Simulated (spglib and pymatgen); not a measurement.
```cif
data_Br4Rb4
_chemical_formula_sum 'Rb4 Br4'
_space_group_name_H-M_alt 'Fm-3m'
_space_group_IT_number 225
_space_group_name_Hall '-F 4 2 3'
_cell_length_a 6.91190
_cell_length_b 6.91190
_cell_length_c 6.91190
_cell_angle_alpha 90.000
_cell_angle_beta 90.000
_cell_angle_gamma 90.000
loop_
_atom_site_label
_atom_site_type_symbol
_atom_site_symmetry_multiplicity
_atom_site_Wyckoff_symbol
_atom_site_fract_x
_atom_site_fract_y
_atom_site_fract_z
_atom_site_occupancy
Rb1 Rb 4 a 0.00000 0.00000 0.00000 1
Br1 Br 4 b 0.50000 0.50000 0.50000 1
```

**Question.** Treat the ions as point charges Rb +1, Br -1: what are the Madelung potentials and the lattice sum per formula unit?

**Answer.** Ewald energy -7.28 eV per RbBr (-703 kJ/mol). Potentials: Rb (4a) -7.28 V, Br (4b) 7.28 V (zero of potential: the cell average). This is the point-charge term alone, without repulsion, polarisation or covalency.

Coordinates from mp-22867 of the Materials Project (computed, not measured). By spglib and pymatgen, symprec 0.01 Å.
